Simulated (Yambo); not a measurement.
## MoTe₂ monolayer: sweep of GW parameters

G0W0@PBE for a free-standing MoTe$_{2}$ monolayer (symmetry P-6m2, slab cell 16.6 Å high) in Yambo. Reference settings: 6×6×1 Γ-centred k mesh, bands 10 to 138 and a 8 Ry block in the screening, 138 bands in G with the Bruneval-Gonze terminator, plasmon pole fitted at 27.2 eV, slab-truncated Coulomb interaction, stochastic integration of W near q = 0. The PBE gap K → K on this mesh is 1.20 eV; G0W0 gaps are taken between the same points.

```
change from the reference     G0W0 gap K → K (eV)  shift of the valence edge (eV)        rough Yambo cost
----------------------------  -------------------  ------------------------------  ----------------------
reference settings                           1.81                            0.00                       1
84 bands in W, 84 bands in G                 1.82                            0.16  within a factor of two
84 bands in G                                1.82                            0.04                       –
5 Ry block                                   1.77                            0.07  within a factor of two
no terminator                                1.86                            0.30                       –
```

The reference isn't shown to be the converged limit. Costs are rough (shared machines), scaled to the same edge states, and given only for runs that recompute the screening.

Without spin-orbit coupling, band edges of such heavy elements can be off by tenths of an eV.

Geometry relaxed with PBEsol; primitive cell a = b = 3.4919 Å, c = 16.6000 Å, α = β = 90.00°, γ = 120.00°.

A shift is the quasiparticle energy of the state minus its PBE energy.

The potentials are those of PseudoDojo's stringent table.
